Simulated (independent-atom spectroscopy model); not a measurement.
Photoelectron survey of ZnSe

Material: ZnSe, density 5.27 g/cm³ (nominal value). Simulated without chemical shifts from Dirac-Slater cross sections, dipole angular factors and TPP-2M paths; analyser transmission is flat. The TPP-2M gap parameter is 2.7 eV. At this photon energy non-dipole terms are ignored and TPP-2M is extrapolated. Listed are full shells bound by more than 14 eV, with kinetic energy above 150 eV and area above 1 % of the strongest (a doublet is listed only if both partners pass the cuts on binding and kinetic energy, and then whole if its stronger partner passes 1 %); Auger lines and the 2s levels of N, O and F are left out, and shallow levels are bands in real solids.

Conditions: photon energy 2984.3 eV, 90° between source and analyser.

Peaks as binding energy (eV) (assignment, relative intensity): 54.6 (Se 3d5/2, 3.6), 55.5 (Se 3d3/2, 2.5), 88.6 (Zn 3p3/2, 10.6), 91.4 (Zn 3p1/2, 5.6), 139.8 (Zn 3s, 10.2), 160.7 (Se 3p3/2, 18.8), 166.5 (Se 3p1/2, 9.9), 229.6 (Se 3s, 14.3), 1021.8 (Zn 2p3/2, 69.7), 1044.9 (Zn 2p1/2, 36.4), 1196.2 (Zn 2s, 45.5), 1433.9 (Se 2p3/2, 100.0), 1474.3 (Se 2p1/2, 51.8), 1652.0 (Se 2s, 46.8).
